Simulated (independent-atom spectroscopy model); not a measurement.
## Electron backscattering and penetration of Nb₃Au

Material: Nb₃Au, density 11.189 g/cm³ (from a cell in the Crystallography Open Database). Simulated by single-scattering Monte Carlo in a thick homogeneous target (6000 tracks per energy, so values carry statistical noise): Dirac partial-wave elastic cross sections of free atoms and continuous slowing down by the Joy-Luo formula, without straggling or secondary electrons. Tracks are followed down to 3 % of the beam energy or 100 eV, whichever is larger.

Beam tilt 30° from the normal.

```
beam (keV)  backscatter coefficient  mean exit energy / beam energy  depth holding 99 % of tracks (nm)  median deposition depth (nm)  radius holding 90 % of exits (nm)
         2                     0.43                            0.72                                 29                           7.4                                 14
         5                     0.42                            0.75                                100                            28                                 52
        10                     0.45                            0.75                                280                            79                                150
```

Run: 0.45 s of CPU time on 1 thread of Intel(R) Xeon(R) Processor @ 2.60GHz (shared host), peak memory 0.87 GiB.
